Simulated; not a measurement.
Starting cell, Mg2Sn (antifluorite type, space group Fm-3m):

```xyz
3
Lattice="0.0000 3.4080 3.4080 3.4080 0.0000 3.4080 3.4080 3.4080 0.0000" Properties=species:S:1:pos:R:3 pbc="T T T"
Sn     0.0000     0.0000     0.0000
Mg     1.7040     1.7040     1.7040
Mg     5.1120     5.1120     5.1120
```

In this cell atom 1 (Sn, nearest neighbour Mg at 2.951 Å; its periodic images, 4.8 Å or more away, move with it) is moved by u·(1.000, 0.000, 0.000) + v·(0.000, 1.000, 0.000); the rest is frozen.

Level of theory: PBE (plane waves to 420 eV, PAW, scalar-relativistic). k mesh 10×10×10 (Γ-centred), Fermi-Dirac smearing 0.05 eV. Energies are smeared free energies. Compression counts positive. With partly filled bands, energies and forces of such displacements shift with the k mesh and the smearing. At this level the bands of Mg2Sn touch or barely overlap; measurements give the solid a gap. Mg2Sn was relaxed with its symmetry unable to fall. The PAW data are the program's earlier set. ΔE is measured from the undisplaced structure. Axes are in Å.

ΔE (eV/cell), with u across and v down:

```
v \ u   -0.440  -0.293  -0.147  0.000  0.147  0.293  0.440
------  ------  ------  ------  -----  -----  -----  -----
-0.440   0.992   0.666   0.466  0.399  0.466  0.666  0.992
-0.293   0.666   0.400   0.236  0.180  0.236  0.400  0.666
-0.147   0.466   0.236   0.093  0.045  0.093  0.236  0.466
0.000    0.399   0.180   0.045  0.000  0.045  0.180  0.399
0.147    0.466   0.236   0.093  0.045  0.093  0.236  0.466
0.293    0.666   0.400   0.236  0.180  0.236  0.400  0.666
0.440    0.992   0.666   0.466  0.399  0.466  0.666  0.992
```

P (GPa), with u across and v down:

```csv
v \ u,-0.440,-0.293,-0.147,0.000,0.147,0.293,0.440
-0.440,5.3,3.8,2.8,2.4,2.8,3.8,5.3
-0.293,3.8,2.3,1.4,1.1,1.4,2.3,3.8
-0.147,2.8,1.4,0.6,0.3,0.6,1.4,2.8
0.000,2.4,1.1,0.3,0.0,0.3,1.1,2.4
0.147,2.8,1.4,0.6,0.3,0.6,1.4,2.8
0.293,3.8,2.3,1.4,1.1,1.4,2.3,3.8
0.440,5.3,3.8,2.8,2.4,2.8,3.8,5.3
```

Key numbers:

Principal force constants in the plane (five-point differences of the forces): 4.2 eV/Å², isotropic
Centre of the map: a minimum
Lowest place on the grid: u = 0.000 Å, v = 0.000 Å (0 meV/cell)
Highest place on the grid, met at several equal points: u = -0.440 Å, v = -0.440 Å; u = 0.440 Å, v = -0.440 Å; u = -0.440 Å, v = 0.440 Å; u = 0.440 Å, v = 0.440 Å (992 meV/cell)

(A displaced cell: forces are minus the slopes of the energy, force constants its curvatures, and phonons follow from these.)
